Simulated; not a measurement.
CdO (CsCl type, space group No. 221) at seven volumes, PBEsol (plane waves, PAW), scaled uniformly. One row is withheld.

```tsv
V (Å³/atom)	P (GPa)
10.885	17.87
11.244	10.83
11.603	4.93
11.962	-0.02
12.320	?
12.679	-7.62
13.038	-10.53
```

Q: Fit the shown pressures and predict the withheld one.

A: P = (3/2)B₀(x^(7/2) − x^(5/2))[1 + (3/4)(B′ − 4)(x − 1)] with x = (V₀/V)^(2/3). Least squares on the six rows gives V₀ = 11.961 Å³/atom, B₀ = 151 GPa, B′ = 4.87. At V = 12.320, x = 0.9805 and P = -4.16 GPa. The run itself gave -4.16 GPa.

Space group Pm-3m (CsCl type). The start of the workflow was typed in or built on a structure type; neither database checked (COD, Materials Project) lists it. It is not the phase usual at ambient conditions (space group No. 225). The cell was relaxed with PBEsol under the symmetry of its start. At this level the phase is mechanically unstable.

Potentials: the earlier of the program's two PAW sets. The files were generated under PBE; for other functionals the program regenerates the frozen cores, and for LDA and PBEsol the local potential too.
